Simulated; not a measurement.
Sr$_{2}$BiS: settings compared

Launch command:

```bash
dft run input.yaml --threads 1 --pin off --max-ram 2560MiB --backend cpu --events-out ev --progress --plain --runs-dir out
```

The input file (plane waves):

```yaml
crystal:
  lattice:
    - [2.103873, 3.644011, 0.0]
    - [-2.103873, 3.644011, 0.0]
    - [0.0, 0.0, 15.00465]
  atoms:
    - { symbol: Sr, position: [0.33333, 0.33334, 0.099] }
    - { symbol: Sr, position: [0.66666, 0.66667, 0.599] }
    - { symbol: Sr, position: [0.33333, 0.33334, 0.401] }
    - { symbol: Sr, position: [0.66667, 0.66667, 0.901] }
    - { symbol: Bi, position: [0.0, 0.0, 0.0] }
    - { symbol: Bi, position: [0.0, 0.0, 0.5] }
    - { symbol: S, position: [0.66667, 0.66666, 0.25] }
    - { symbol: S, position: [0.33334, 0.33333, 0.75] }
  symmetry: { tolerance: 0.0003 }
kpoints:
  mp_grid: { grid: [5, 5, 2], shift: [0, 0, 0] }
magnetization:
  spin_polarized: false
scf:
  occupations: { method: fermi_dirac }
hamiltonian:
  pseudopotentials: { kind: paw }
  xc: pbe
basis:
  ecutwfc: 420
output:
  forces: true
  stress: true
  eigenvalues: true
```

Origin of the cell: a known structure type with other elements, at an estimated volume, so it need not be a known compound.

The smearing width isn't typed, so it takes its default of 0.1 eV.

Output of this run (shortened):

```
SCF iter   1: F=—  HF=-40775.771581 eV  Δρ=2.86e-3  dr2=9.33e-2  defer=10
SCF iter   2: F=—  HF=-40775.768144 eV  Δρ=1.56e-3  dr2=3.22e-2  defer=12
SCF iter   3: F=—  HF=-40775.766596 eV  Δρ=5.67e-4  dr2=1.48e-3  defer=12
SCF iter   4: F=—  HF=-40775.766644 eV  Δρ=2.13e-4  dr2=6.38e-4  defer=12
SCF iter   5: F=—  HF=-40775.766612 eV  Δρ=9.31e-5  dr2=1.39e-4  defer=12
SCF iter   6: F=—  HF=-40775.766609 eV  Δρ=3.14e-5  dr2=1.28e-5  defer=12
SCF iter   7: F=—  HF=-40775.766300 eV  Δρ=9.81e-6  dr2=9.15e-7  defer=12
SCF iter   8: F=—  HF=-40775.766300 eV  Δρ=4.35e-6  dr2=1.33e-7  defer=12
SCF iter   9: F=-40775.766300 eV  HF=-40775.766300 eV  Δρ=8.49e-7  dr2=3.46e-9
SCF 1 converged in 9 iterations: F = -40775.766300 eV  dr2 = 3.46e-9
SCF converged after 9 iterations
Free energy (F): -40775.766300 eV
Harris-Foulkes:  -40775.766300 eV  (|F-HF|=6.69e-10)
Internal energy: -40775.500145 eV  (E = F + TS)
E sigma→0 (E₀):  -40775.633223 eV
Entropy (-TS):   -0.266156 eV (-33.269 meV/atom)
Fermi energy:    7.812816 eV
--- Per-component energies (eV) ---
  E_band       = -545.348398
  E_kinetic    = 1837.688523
  E_local      = -7103.325442  (includes V_loc(G=0)·N_el)
  E_nonlocal   = 1978.812847
  E_hartree    = 2305.232642
  E_xc         = -1202.786299
  E_vxc        = -1128.989396  (∫ρ·V_xc dr)
  E_paw        = -33303.972869  (= ΣΔE_a)
  E_vpaw       = -739.999628  (= ΣTr[D̂ρ^β])
  E_aug_tail   = -0.000865  (compensation charges beyond the density's cutoff)
  E_ewald      = -5287.148682
  E_smearing   = -0.266156  (= −TS)
  Σ components = -40775.766300   (vs F -40775.766300, Δ=0.00e0)
--- Forces (eV/Å), atoms counted from 1 ---
  atom   1  Sr    -0.000000     0.000000     5.820743
  atom   2  Sr    -0.000000    -0.000000     5.820743
  atom   3  Sr     0.000000     0.000000    -5.820743
  atom   4  Sr     0.000000    -0.000000    -5.820743
  atom   5  Bi     0.000000    -0.000000     0.000000
  atom   6  Bi     0.000000    -0.000000     0.000000
  atom   7  S      0.000000     0.000000     0.000000
  atom   8  S      0.000000    -0.000000    -0.000000
  max |Σ_I F_I| component: 1.85e-17 eV/Å
--- Stress (GPa, compression-positive) ---
       20.383235      -0.000000      -0.000000
       -0.000000      20.383235      -0.000000
       -0.000000      -0.000000      13.957039
  P = ⅓ Tr σ = 18.2412 GPa (182.412 kbar)
```

The same input was run again with these changes:

1. `accuracy` default → medium
2. `hamiltonian.xc` pbe → pbesol; `hamiltonian.dispersion` default → d4
3. `hamiltonian.xc` pbe → revpbe; `basis.ecutwfc` 420 → "200 eV"
4. `scf.NELM` default → 400; `scf.max_iter` default → 100

| run | end | SCF iterations | P (GPa) | max force component (eV/Å) | moment (μB) | ΔE(σ→0) (meV/atom) |
| --- | --- | --- | --- | --- | --- | --- |
| base | converged | 9 | 18.24 | 5.821 | – | 0 |
| 1 | converged | 9 | 18.24 | 5.821 | – | 0.00 |
| 2 | converged | 8 | 14.70 | 5.612 | – | – |
| 3 | converged | 8 | 19.54 | 6.059 | – | – |
| 4 | input refused | 0 | – | – | – | – |

Energies are compared only where functional, datasets, charge and starting cell are the same.

Not properties of the system: run 3 (too coarse or loose: `basis.ecutwfc` = "200 eV").

Caveats of the base run: no spin-orbit coupling, though heavy elements are present; the given cell is far from equilibrium, with atoms too close or a volume far off; the k mesh is coarse if the cell is a metal.

Run 3: forces of this functional can be a tenth off on datasets made under PBE; the cutoff lies below the datasets' advice.

Time of the base run: 9.2 s on 1 thread of Arm Neoverse V1, with other jobs on the host, peak memory 0.48 GiB, from the program's own first density.
